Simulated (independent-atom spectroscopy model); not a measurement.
## Ion backscattering of Ba₃NaOs₂O₉

Material: Ba₃NaOs₂O₉, density 7.312 g/cm³ (from a DFT-relaxed cell). Calculated for a thin film: kinematic factor at the mean atomic weight, Rutherford cross section in the laboratory frame with L'Ecuyer screening, area = atoms × cross section. Energy loss, isotope splitting and nuclear resonances are left out, resolution is ideal, and atoms about as light as the ion give no peak.

Conditions: 2 MeV ⁴He ions, scattering angle 150°.

```
energy (keV)  assignment  relative intensity  kinematic factor  cross section (b/sr)
         770           O                 4.5            0.3848                0.0850
        1037          Na                 1.0            0.5185                 0.170
        1794          Ba                81.8            0.8969                  4.61
        1849          Os               100.0            0.9245                  8.45
```
